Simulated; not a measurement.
Input:

Input:
```yaml
crystal:
  lattice:
    - [-2.050783, 2.050783, 2.050783]
    - [2.050783, -2.050783, 2.050783]
    - [2.050783, 2.050783, -2.050783]
  atoms:
    - { symbol: Pr, position: [0.0, 0.0, 0.0], spin: 2.0 }
kpoints:
  mp_grid: { grid: [11, 11, 11] }
hamiltonian:
  xc: r2scan
  pseudopotentials: { kind: paw }
magnetization: { spin_polarized: true }
scf:
  occupations: { method: gaussian, width: 0.1 }
relax:
  f_tol: 0.02
  max_steps: 150
  cell: {}
output: { eigenvalues: true, populations: true }
```

Output (shortened):

```
WARN where an SCF of this run starts from atoms to list the orders of its open shells, Pr (site 0, from 0) starts with 2.02 μB on its 4f shell, in the place of …
Pr: projections on atomic orbitals take those of the free atom [Kr 4d10] 4f3 5s2 5p6 5d0 6s2, of charge +0.00 (hamiltonian.pseudopotentials.projection_atoms) …
Pseudopotential: Pr, paw, valence charge 13
Functional definition: r2SCAN
Crystal: 1 atoms, lattice volume = 34.500 Å³
Basis set: ecut = 500 eV, 887 PW (Γ), exchange–correlation on 108×108×108 points (64 copies of the dense FFT grid, shifted against one another)
Bands: 16, of which v1, the nominal top of the filled ones, is band 7 counted from 1 (6 counted from 0)
Symmetry: 48 space group operations
Space group: Im-3m (ITA 229), of the structure as read, at distance tolerance 3.3e-5 Å
k-points: 56 of 1331
Starting moments: Σ|m| = 2 μB on 1 of 1 site
Mixer restart at iter 1: flushing history
spin=Collinear: Kerker preconditioning applied to the charge; magnetization (m = ρ↑ − ρ↓) channel mixes plain (no charge-response kernel on spin).
Mixer restart at iter 2: flushing history
Mixer restart at iter 3: flushing history
Mixer restart at iter 12: flushing history
Mixer restart at iter 13: flushing history
Mixer restart at iter 14: flushing history
SCF 1 converged in 23 iterations: F = -6948.618689 eV  dr2 = 1.17e-8
relax step   1: F+E_penalty+E_count = -6948.61868910 eV  Δ(F+E_penalty+E_count) = +0.000e0 eV  max|allowed force component| = 0.000e0 eV/Å  Δτ_max = 0.0000 Å  P = +1.390 GPa  Ω = 34.500 Å³  (23 SCF iters, dr2 threshold 1.00e-7 eV, accepted)
Crystal: 1 atoms, lattice volume = 35.633 Å³
Basis set: ecut = 500 eV, 935 PW (Γ), exchange–correlation on 108×108×108 points (64 copies of the dense FFT grid, shifted against one another)
Starting moments: Σ|m| = 2 μB on 1 of 1 site; this step starts from the density that it was given
spin=Collinear: Kerker preconditioning applied to the charge; magnetization (m = ρ↑ − ρ↓) channel mixes plain (no charge-response kernel on spin).
the search or the solves at the SCF's close seem to have found levels that the self-consistency loop had missed (the run counts 1) …
SCF 2 converged in 11 iterations: F = -6948.625998 eV  dr2 = 1.50e-8
relax step   2: F+E_penalty+E_count = -6948.62599832 eV  Δ(F+E_penalty+E_count) = -7.309e-3 eV  max|allowed force component| = 0.000e0 eV/Å  Δτ_max = 0.0000 Å  P = +0.721 GPa  Ω = 35.633 Å³  energy of the carried Pulay correction = -9.760e-5 eV  (11 SCF …
Crystal: 1 atoms, lattice volume = 36.941 Å³
Basis set: ecut = 500 eV, 959 PW (Γ), exchange–correlation on 108×108×108 points (64 copies of the dense FFT grid, shifted against one another)
spin=Collinear: Kerker preconditioning applied to the charge; magnetization (m = ρ↑ − ρ↓) channel mixes plain (no charge-response kernel on spin).
the search or the solves at the SCF's close seem to have found levels that the self-consistency loop had missed (the run counts 1) …
SCF 3 converged in 12 iterations: F = -6948.628928 eV  dr2 = 6.10e-8
relax step   3: F+E_penalty+E_count = -6948.62892810 eV  Δ(F+E_penalty+E_count) = -2.930e-3 eV  max|allowed force component| = 0.000e0 eV/Å  Δτ_max = 0.0000 Å  P = +0.036 GPa  Ω = 36.941 Å³  energy of the carried Pulay correction = -2.065e-4 eV  (12 SCF …
Crystal: 1 atoms, lattice volume = 36.941 Å³
spin=Collinear: Kerker preconditioning applied to the charge; magnetization (m = ρ↑ − ρ↓) channel mixes plain (no charge-response kernel on spin).
SCF 4 converged in 14 iterations: F = -6948.629185 eV  dr2 = 8.07e-12
relax step   4: F+E_penalty+E_count = -6948.62918522 eV  Δ(F+E_penalty+E_count) = -2.571e-4 eV  max|allowed force component| = 0.000e0 eV/Å  Δτ_max = 0.0000 Å  P = +0.044 GPa  Ω = 36.941 Å³  stress off target by 4.39e-2 GPa  SCF on the basis re-selected at …
the relaxation's final electronic state is not compared with the one that a single-point calculation of its input finds at the relaxed geometry …
SCF converged after 14 iterations
Stability not checked (another_mixer)
Magnetization: 2.8660 μB (7.9330 up, 5.0670 down)
Absolute magnetization: 2.8660 μB (∫|ρ↑−ρ↓|, with the PAW one-centre terms)
Spin contamination: 0.0142 ħ² per cell (⟨S²⟩ above its minimum at these occupations)
Per-site moments (μB) at R_I (Å): [(2.5978189534576646, 1.4989952796983779)]
Free energy (F): -6948.629185 eV
Harris-Foulkes:  -6948.629185 eV  (|F-HF|=3.64e-12)
Internal energy: -6948.613666 eV  (E = F + TS)
E sigma→0 (E₀):  -6948.621425 eV
Entropy (-TS):   -0.015520 eV (-15.520 meV/atom)
Fermi energy:    11.187594 eV
--- Per-component energies (eV) ---
  E_band       = -39.171988
  E_kinetic    = 334.211328
  E_local      = -645.462982  (includes V_loc(G=0)·N_el)
  E_nonlocal   = 75.693864
  E_hartree    = 225.108946
  E_xc         = -212.580604
  E_vxc        = -267.666721  (∫ρ·V_xc dr)
  E_paw        = -5670.398292  (= ΣΔE_a)
  E_vpaw       = -0.106955  (= ΣTr[D̂ρ^β])
  E_aug_tail   =  0.000000  (compensation charges beyond the density's cutoff)
  E_vtau       = 13.941666  (kinetic-family band-sum trace: ∫τ·v_τ [+ j·A + Jᵃ·Aᵃ] dr)
  E_ewald      = -1055.292238
  E_core_change = 0.106312  (= ΣΔE_core)
  E_smearing   = -0.015520  (= −TS)
  E_closure    =  0.000000  (closes the sum)
  Σ components = -6948.629185   (vs F -6948.629185, Δ=0.00e0)
--- Forces (eV/Å), atoms counted from 1 ---
  atom   1  Pr     0.00000000     0.00000000     0.00000000
  max |Σ_I F_I| component: 0.0 eV/Å
--- Stress (GPa, compression-positive) ---
        0.043898       0.000000       0.000000
        0.000000       0.043898       0.000000
        0.000000       0.000000       0.043898
  P = ⅓ Tr σ = 0.0439 GPa (0.439 kbar)
--- Band table (eV; the first three rows and the last of 112) ---
  k-point 0 ↑: bands = ["-25.8545", "-6.9321", "-6.9321", "-6.9321", "7.1075", "10.7340", "10.7340", "10.7340", "12.8946", "12.8946", "12.8946", "13.0202", "13.0202", "13.0202", "13.8558", "15.1550"]
  k-point 1 ↑: bands = ["-25.8427", "-7.0315", "-6.9604", "-6.9330", "7.3643", "10.7148", "10.7395", "10.7399", "12.7363", "12.7702", "12.8858", "13.0008", "13.0806", "13.1800", "13.9511", "14.9108"]
  k-point 2 ↑: bands = ["-25.8109", "-7.2878", "-7.0351", "-6.9356", "8.0383", "10.6682", "10.7580", "10.7595", "12.3505", "12.5673", "12.8913", "12.9515", "12.9900", "13.4144", "14.4258", "14.7158"]
  k-point 55 ↓: bands = ["-24.3055", "-6.6987", "-6.6778", "-6.6778", "9.7978", "9.8527", "13.6287", "13.6936", "13.6953", "13.6953", "14.9481", "14.9481", "14.9597", "17.5371", "17.5371", "18.0748"]
--- Relaxed structure (3 steps of the walk, 3 accepted, 1 SCFs on fresh bases) ---
  F+E_penalty+E_count = -6948.62918522 eV   max|allowed force component| = 0.000e0 eV/Å   (the final SCF, on the basis selected at the relaxed cell)
  cell:  # Å, volume = 36.9409 Å³
    - [-2.0980492806008164, 2.0980492806008164, 2.0980492806008164]
    - [2.0980492806008164, -2.0980492806008164, 2.0980492806008164]
    - [2.0980492806008164, 2.0980492806008164, -2.0980492806008164]
  atoms:
    - { symbol: Pr, position: [0.0, 0.0, 0.0] }
--- Löwdin populations: 1 site ---
  site symbol       q [e]    m [muB]
     0     Pr     12.9825     2.8571
  spilling = 0.001345 (of n_electrons = 13.000000)
```

Cost: roughly 60 core-seconds on shared cores.

A made-up cell: these elements were put on the sites of a structure type; the Crystallography Open Database files this formula in space group No. 229, but the cells were not matched. It is not the phase usual at ambient conditions (space group No. 194). Symmetry was held in the r²SCAN relaxation; whether a distortion lowers the energy is not shown. The runs shown start from the moments given; the last run of the workflow is ferromagnetic, the only order run, not a proven ground state. The cell computed holds one magnetic atom, so no antiferromagnetic order was within reach. The 4f shell is in the valence, and the state reached may lie above the lowest one. No Hubbard U is applied. Spin–orbit coupling is left out wherever it is not named.

Potentials: the later of the program's two PAW sets.

The program is a plane-wave DFT code.
